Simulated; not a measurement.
A run. Input:

Input:
```yaml
crystal:
  lattice:
    - [-2.6394709248, 2.6394709248, 2.6394709248]
    - [2.6394709248, -2.6394709248, 2.6394709248]
    - [2.6394709248, 2.6394709248, -2.6394709248]
  atoms:
    - { symbol: K, position: [0.0, 0.0, 0.0] }
kpoints:
  mp_grid: { grid: [11, 11, 11] }
basis: { xc_grid: 2 }
hamiltonian:
  xc: pbe
  pseudopotentials: { kind: paw }
scf:
  occupations: { method: gaussian, width: 0.1 }
relax:
  f_tol: 0.002
  max_steps: 60
  cell: { stress_tol: 0.004 }
output: { eigenvalues: true }
```

Output (shortened):

```
Pseudopotential: K, paw, valence charge 9
Functional definition: PBE
Crystal: 1 atoms, lattice volume = 73.555 Å³
Basis set: ecut = 420 eV, 1433 PW (Γ), exchange–correlation on 64×64×64 points (8 copies of the dense FFT grid, shifted against one another)
Bands: 9, of which v1, the nominal top of the filled ones, is band 5 counted from 1 (4 counted from 0)
Symmetry: 48 space group operations
Space group: Im-3m (ITA 229), of the structure as read, at distance tolerance 4.2e-5 Å
k-points: 56 of 1331
SCF iter   1: F=—  HF=-1537.787362 eV  |F-HF|=—  |Δ(HF+E_count)|=         —  Δρ=3.06e-4  dr2=3.45e-5  ethr=1.77e-3  ⟨swp⟩=5.1  Hψ=3647  notcnv=0
preconditioner: auto → Kerker (q_TF=auto, 1.922 Å⁻¹)
SCF iter   2: F=—  HF=-1537.787187 eV  |F-HF|=—  |Δ(HF+E_count)|=   1.75e-4  Δρ=2.41e-4  dr2=4.19e-5  ethr=3.84e-7  ⟨swp⟩=2.4  Hψ=1252  notcnv=0
SCF iter   3: F=—  HF=-1537.787256 eV  |F-HF|=—  |Δ(HF+E_count)|=   6.83e-5  Δρ=8.28e-5  dr2=5.81e-6  ethr=3.84e-7  ⟨swp⟩=2.0  Hψ=689  notcnv=0
SCF iter   4: F=—  HF=-1537.787273 eV  |F-HF|=—  |Δ(HF+E_count)|=   1.72e-5  Δρ=4.75e-5  dr2=1.19e-6  ethr=6.46e-8  ⟨swp⟩=2.0  Hψ=696  notcnv=0
SCF iter   5: F=—  HF=-1537.787273 eV  |F-HF|=—  |Δ(HF+E_count)|=   2.29e-8  Δρ=1.27e-5  dr2=1.04e-7  ethr=1.32e-8  ⟨swp⟩=2.5  Hψ=740  notcnv=0
SCF iter   6: F=-1537.787273 eV  HF=-1537.787273 eV  |F-HF|=1.06e-9  |Δ(HF+E_count)|=   1.82e-9  Δρ=8.42e-7  dr2=7.20e-10  ethr=1.11e-9  ⟨swp⟩=5.0  Hψ=2243  notcnv=0
SCF 1 converged in 6 iterations: F = -1537.787273 eV  dr2 = 7.20e-10
relax step   1: F+E_penalty+E_count = -1537.78727274 eV  Δ(F+E_penalty+E_count) = +0.000e0 eV  max|allowed force component| = 0.000e0 eV/Å  Δτ_max = 0.0000 Å  P = +0.005 GPa  Ω = 73.555 Å³  (6 SCF iters, dr2 threshold 1.00e-7 eV, accepted)
Crystal: 1 atoms, lattice volume = 73.566 Å³
iter 1 solved again at ethr=1.71e-11 eV; its pass at ethr=3.10e-3 eV (dr2=1.54e-9 eV) is discarded
SCF iter   1: F=—  HF=-1537.787272 eV  |F-HF|=—  |Δ(HF+E_count)|=         —  Δρ=1.00e-6  dr2=1.41e-9  ethr=1.71e-11  ⟨swp⟩=2.0  Hψ=4113  notcnv=0
preconditioner: auto → Kerker (q_TF=auto, 1.922 Å⁻¹)
SCF iter   2: F=—  HF=-1537.787273 eV  |F-HF|=—  |Δ(HF+E_count)|=   7.65e-7  Δρ=7.07e-7  dr2=7.90e-10  ethr=1.56e-11  ⟨swp⟩=1.0  Hψ=504  notcnv=0
SCF iter   3: F=-1537.787273 eV  HF=-1537.787273 eV  |F-HF|=5.91e-12  |Δ(HF+E_count)|=  6.59e-10  Δρ=1.27e-7  dr2=1.70e-11  ethr=1.00e-12  ⟨swp⟩=3.0  Hψ=1706  notcnv=0
SCF 2 converged in 3 iterations: F = -1537.787273 eV  dr2 = 1.70e-11
relax step   2: F+E_penalty+E_count = -1537.78727307 eV  Δ(F+E_penalty+E_count) = -3.296e-7 eV  max|allowed force component| = 0.000e0 eV/Å  Δτ_max = 0.0000 Å  P = +0.005 GPa  Ω = 73.566 Å³  energy of the carried Pulay correction = -2.400e-8 eV  (3 SCF iters, …
Crystal: 1 atoms, lattice volume = 73.661 Å³
iter 1 solved again at ethr=3.98e-10 eV; its pass at ethr=3.10e-3 eV (dr2=3.58e-8 eV) is discarded
SCF iter   1: F=—  HF=-1537.787273 eV  |F-HF|=—  |Δ(HF+E_count)|=         —  Δρ=3.55e-6  dr2=2.42e-8  ethr=3.98e-10  ⟨swp⟩=2.6  Hψ=4198  notcnv=0
preconditioner: auto → Kerker (q_TF=auto, 1.922 Å⁻¹)
SCF iter   2: F=—  HF=-1537.787274 eV  |F-HF|=—  |Δ(HF+E_count)|=   7.66e-7  Δρ=2.32e-6  dr2=1.14e-8  ethr=2.69e-10  ⟨swp⟩=1.0  Hψ=504  notcnv=0
SCF iter   3: F=—  HF=-1537.787274 eV  |F-HF|=—  |Δ(HF+E_count)|=   2.15e-9  Δρ=7.01e-7  dr2=8.98e-10  ethr=1.26e-10  ⟨swp⟩=2.0  Hψ=712  notcnv=0
SCF iter   4: F=-1537.787274 eV  HF=-1537.787274 eV  |F-HF|=2.73e-11  |Δ(HF+E_count)|=  7.91e-11  Δρ=1.77e-7  dr2=2.22e-11  ethr=1.00e-12  ⟨swp⟩=3.0  Hψ=1770  notcnv=0
SCF 3 converged in 4 iterations: F = -1537.787274 eV  dr2 = 2.22e-11
relax step   3: F+E_penalty+E_count = -1537.78727425 eV  Δ(F+E_penalty+E_count) = -1.174e-6 eV  max|allowed force component| = 0.000e0 eV/Å  Δτ_max = 0.0000 Å  P = +0.000 GPa  Ω = 73.661 Å³  energy of the carried Pulay correction = -2.207e-7 eV  (4 SCF iters, …
Crystal: 1 atoms, lattice volume = 73.661 Å³
iter 1 solved again at ethr=2.22e-7 eV; its pass at ethr=3.10e-3 eV (dr2=2.00e-5 eV) is discarded
SCF iter   1: F=—  HF=-1537.787273 eV  |F-HF|=—  |Δ(HF+E_count)|=         —  Δρ=2.82e-7  dr2=2.93e-11  ethr=2.22e-7  ⟨swp⟩=3.3  Hψ=5207  notcnv=0
preconditioner: auto → Kerker (q_TF=auto, 1.922 Å⁻¹)
SCF iter   2: F=—  HF=-1537.787274 eV  |F-HF|=—  |Δ(HF+E_count)|=   1.09e-6  Δρ=2.45e-7  dr2=1.52e-11  ethr=3.26e-13 (applied; sched 1.00e-12)  ⟨swp⟩=3.4  Hψ=986  notcnv=0
SCF iter   3: F=—  HF=-1537.787274 eV  |F-HF|=—  |Δ(HF+E_count)|=  1.14e-11  Δρ=9.92e-8  dr2=4.47e-12  ethr=1.69e-13 (applied; sched 1.00e-12)  ⟨swp⟩=2.5  Hψ=757  notcnv=0
SCF iter   4: F=—  HF=-1537.787274 eV  |F-HF|=—  |Δ(HF+E_count)|=  6.14e-12  Δρ=4.26e-8  dr2=6.72e-13  ethr=4.96e-14 (applied; sched 1.00e-12)  ⟨swp⟩=2.0  Hψ=684  notcnv=0
SCF iter   5: F=—  HF=-1537.787274 eV  |F-HF|=—  |Δ(HF+E_count)|=  2.27e-13  Δρ=2.35e-8  dr2=1.07e-13  ethr=7.46e-15 (applied; sched 1.00e-12)  ⟨swp⟩=1.5  Hψ=533  notcnv=0
SCF iter   6: F=-1537.787274 eV  HF=-1537.787274 eV  |F-HF|=4.55e-13  |Δ(HF+E_count)|=  4.55e-13  Δρ=5.81e-9  dr2=4.90e-15  ethr=1.00e-12  ⟨swp⟩=3.0  Hψ=1237  notcnv=0
SCF 4 converged in 6 iterations: F = -1537.787274 eV  dr2 = 4.90e-15
relax step   4: F+E_penalty+E_count = -1537.78727447 eV  Δ(F+E_penalty+E_count) = -2.257e-7 eV  max|allowed force component| = 0.000e0 eV/Å  Δτ_max = 0.0000 Å  P = +0.000 GPa  Ω = 73.661 Å³  stress off target by 1.97e-5 GPa  SCF on the basis re-selected at …
basis re-selected at this cell: Δ(F+E_penalty+E_count) = -2.257e-7 eV, ΔP =  0.000 GPa vs the last step
SCF converged after 6 iterations
Stability not checked: this state was not tested for a lower state beside it, because too few of the mixer's solves of this state at the end of the SCF gave a …
Free energy (F): -1537.787274 eV
Harris-Foulkes:  -1537.787274 eV  (|F-HF|=4.55e-13)
Internal energy: -1537.784252 eV  (E = F + TS)
E sigma→0 (E₀):  -1537.785763 eV
Entropy (-TS):   -0.003023 eV (-3.023 meV/atom)
Fermi energy:    1.781468 eV
--- Per-component energies (eV) ---
  E_band       = -142.928527
  E_kinetic    = 252.209926
  E_local      = -754.804078  (includes V_loc(G=0)·N_el)
  E_nonlocal   = 12.933575
  E_hartree    = 269.341456
  E_xc         = -133.770081
  E_vxc        = -163.055513  (∫ρ·V_xc dr)
  E_paw        = -781.847276  (= ΣΔE_a)
  E_vpaw       = -28.895345  (= ΣTr[D̂ρ^β])
  E_aug_tail   = -0.000003  (compensation charges beyond the density's cutoff)
  E_ewald      = -401.847771
  E_smearing   = -0.003023  (= −TS)
  E_closure    =  0.000000  (closes the sum)
  Σ components = -1537.787274   (vs F -1537.787274, Δ=0.00e0)
  [band-id]    e_kinetic+e_local+e_nonlocal+2·e_hartree+e_vxc+e_vpaw+e_augmentation_tail = -142.928527   (vs E_band -142.928527, Δ=2.43e-7)
--- Forces (eV/Å), atoms counted from 1 ---
  atom   1  K      0.00000000     0.00000000     0.00000000
  max |Σ_I F_I| component: 0.0 eV/Å
--- Stress (GPa, compression-positive) ---
        0.000020       0.000000       0.000000
        0.000000       0.000020       0.000000
        0.000000       0.000000       0.000020
  P = ⅓ Tr σ = 0.0000 GPa (0.000 kbar)
--- Band table (eV; the first three rows and the last of 56) ---
  k-point 0: bands = ["-30.3752", "-13.8256", "-13.8256", "-13.8256", "-0.3996", "6.0364", "6.0364", "6.0364", "6.9323"]
  k-point 1: bands = ["-30.3748", "-13.8310", "-13.8274", "-13.8256", "-0.2970", "5.8792", "5.9047", "6.1171", "6.7608"]
  k-point 2: bands = ["-30.3740", "-13.8455", "-13.8323", "-13.8256", "0.0054", "5.2875", "5.6081", "6.3560", "6.6982"]
  k-point 55: bands = ["-30.3680", "-13.8740", "-13.8732", "-13.8732", "3.2998", "3.4681", "5.1997", "5.2121", "5.2121"]
--- Relaxed structure (3 steps of the walk, 3 accepted, 1 SCFs on fresh bases) ---
  F+E_penalty+E_count = -1537.78727447 eV   max|allowed force component| = 0.000e0 eV/Å   (the final SCF, on the basis selected at the relaxed cell)
  cell:  # Å, volume = 73.6606 Å³
    - [-2.6407371769871397, 2.6407371769871397, 2.6407371769871397]
    - [2.6407371769871397, -2.6407371769871397, 2.6407371769871397]
    - [2.6407371769871397, 2.6407371769871397, -2.6407371769871397]
  atoms:
    - { symbol: K, position: [0.0, 0.0, 0.0] }
```

Cost: around 8 core-seconds (rough) on shared cores.

The cell was relaxed with PBE under the symmetry of its start.

Potentials: the later of the program's two PAW sets.

The program is a plane-wave DFT code.
